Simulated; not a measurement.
## From formation energies to a reaction energy: TiGe8Mo3

The calculation used DFT PBE, scalar-relativistic, plane waves, PAW. Settings: cutoff 420 eV, Γ-centred meshes spaced at most about 0.3 Å⁻¹, and about 0.25 Å⁻¹ or finer for metals (2π included), Gaussian smearing. No spin polarisation.

Energies over the elements count from the elements' standard structures at the same level, with no fitted energy shifts.

All energies are static (0 K, no zero-point motion).

A trial structure of TiGe8Mo3 (reached from: Ti/Mo ordered on a cell of Ge2Mo; relaxed: space group C2/m (No. 12), a = 9.463 Å, b = 9.456 Å, c = 4.799 Å, β = 119.5°) has a formation energy of -0.187 eV/atom. At its composition the lowest mixture among the elements and 12 reference phases computed alike (others may be missing) consists of these:

```json
{"phase": "Ge2Mo (Pnma)", "source": "COD", "ΔE_f (eV/atom)": "-0.162"}
{"phase": "TiGe2 (Fddd)", "source": "COD", "ΔE_f (eV/atom)": "-0.424"}
```

Task: Write the balanced decomposition and find its energy per atom, per formula unit and per mole of formula units.

Result: Balancing Ti, Ge and Mo gives TiGe8Mo3 → 3 Ge2Mo + TiGe2. The left side holds 12 atoms, and the products take 9/12 (Ge2Mo) and 3/12 (TiGe2) of them. The mixture therefore lies at 9/12 × (-0.162) + 3/12 × (-0.424) = -0.228 eV/atom. The reaction energy is -0.228 − (-0.187) = -0.041 eV/atom. Times 12 atoms that is -0.492 eV per TiGe8Mo3, and times 96.485 it is -47 kJ per mole of TiGe8Mo3. Decomposition is downhill, so the trial structure is unstable against this mixture.
